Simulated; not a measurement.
A scan (energy against volume; even scaling of the relaxed cell, symmetry kept) gave these values. Method: PBEsol (plane waves to 420 eV, PAW, scalar-relativistic).

The bulk modulus B₀ (third-order Birch-Murnaghan fit) is 62.5 GPa and the pressure derivative B₀′ (fit) is 4.3. The equilibrium volume of the fit comes out as 22.79 Å³/atom.

Problem. Of these crystals, all scanned alike, which one is it?
(A) Zn₂SnO₄ (spinel)
(B) ScCo (CsCl type)
(C) TiCo₂ (cubic Laves, MgCu2 type)
(D) SrSi₂ (space group P4_332)

Solution. D, SrSi₂ (space group P4_332). The others have, for the bulk modulus: Zn2SnO4 167 GPa, ScCo 133 GPa, TiCo2 231 GPa

All were relaxed with their symmetry unable to fall. At this level the bands of SrSi2 touch or barely overlap. ScCo is run without spin polarisation. TiCo2 is run without spin polarisation. Zn2SnO4 was run as a normal spinel, with all Sn on the tetrahedral sites and all Zn on the octahedral ones. This is a hypothetical arrangement: the real compound is an inverse spinel.

(A scan under strain: stresses follow from slopes of the energy per volume, elastic moduli from its curvatures.)
